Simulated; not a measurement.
CdO (rock salt)

```
CdO
1.0
    0.00000     2.35307     2.35307
    2.35307     0.00000     2.35307
    2.35307     2.35307     0.00000
O Cd
1 1
Direct
  0.00000   0.00000   0.00000
  0.50000   0.50000   0.50000
```

The slice is a {111} plane (indices of the conventional cell) through the point (0.500, 0.500, 0.500) (fractional), spanned by u = [100] and v = [-1 2 0] in vectors of this cell: u (3.33 Å) and v (5.76 Å, at 90° to u). It covers one period; positions are fractions (u, v).

Calculation: r2SCAN (plane waves to 500 eV, PAW, scalar-relativistic). k mesh 12×12×12. Inside the PAW spheres the values are not all-electron values, and peaks at nuclei hang on which shells count as valence. CdO was relaxed with its symmetry unable to fall.

### Question
Predict the map of the electron localisation function (ELF) on the slice.

### Answer
```
v \ u  0.00  0.08  0.17  0.25  0.33  0.42  0.50  0.58  0.67  0.75  0.83  0.92
-----  ----  ----  ----  ----  ----  ----  ----  ----  ----  ----  ----  ----
0.90   0.53  0.49  0.38  0.20  0.09  0.08  0.10  0.08  0.09  0.20  0.38  0.49
0.75   0.08  0.08  0.06  0.06  0.06  0.08  0.08  0.08  0.06  0.06  0.06  0.08
0.60   0.10  0.08  0.09  0.20  0.38  0.49  0.53  0.49  0.38  0.20  0.09  0.08
0.45   0.06  0.07  0.12  0.32  0.50     x     x     x  0.50  0.32  0.12  0.07
0.30   0.12  0.10  0.07  0.07  0.08  0.11  0.12  0.11  0.09  0.07  0.07  0.10
0.15   0.33  0.29  0.20  0.10  0.08  0.10  0.13  0.10  0.08  0.10  0.20  0.29
0.00      x     x  0.55  0.36  0.14  0.07  0.06  0.07  0.14  0.36  0.55     x
```

Values: electron localisation function (ELF). Points within 0.5 Å of a nucleus are blanked (x), as the pseudised field means little there.
